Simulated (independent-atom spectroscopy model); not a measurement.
# X-ray reflectivity of Zr / GaP / Si

Calculated: specular X-ray reflectivity by Parratt recursion with Névot-Croce roughness and Henke factors; no beam divergence or background; θ is the grazing angle of incidence, not 2θ. Photon energy 6930.3 eV; layers from the top.

```tsv
layer	density (g/cm³)	thickness (nm)	roughness of its top (nm)
Zr	6.09	2.07	0.69
GaP	3.61	2.61	0.36
Si	2.33	substrate	0.37
```

```
θ (°)  log₁₀ R
  0.1    -0.02
 0.15    -0.03
  0.2    -0.05
 0.25    -0.10
  0.3    -0.63
 0.35    -0.90
  0.4    -1.11
 0.45    -1.30
  0.5    -1.46
 0.55    -1.62
  0.6    -1.77
 0.65    -1.92
  0.7    -2.06
 0.75    -2.21
  0.8    -2.35
 0.85    -2.49
  0.9    -2.63
 0.95    -2.76
    1    -2.88
 1.05    -2.99
  1.1    -3.10
 1.15    -3.19
  1.2    -3.27
 1.25    -3.35
  1.3    -3.42
 1.35    -3.48
  1.4    -3.55
 1.45    -3.62
  1.5    -3.69
 1.55    -3.77
  1.6    -3.85
 1.65    -3.94
  1.7    -4.04
 1.75    -4.15
  1.8    -4.26
 1.85    -4.39
  1.9    -4.52
 1.95    -4.67
    2    -4.82
 2.05    -4.99
  2.1    -5.17
 2.15    -5.36
  2.2    -5.55
 2.25    -5.73
  2.3    -5.90
 2.35    -6.04
  2.4    -6.14
 2.45    -6.21
  2.5    -6.26
 2.55    -6.30
```

The reflectivity stays below one half from 0.3° on. Away from its ends the grid shows no minima deeper than 0.02 in log₁₀ R, and log₁₀ R is -6.3 at 2.55°.
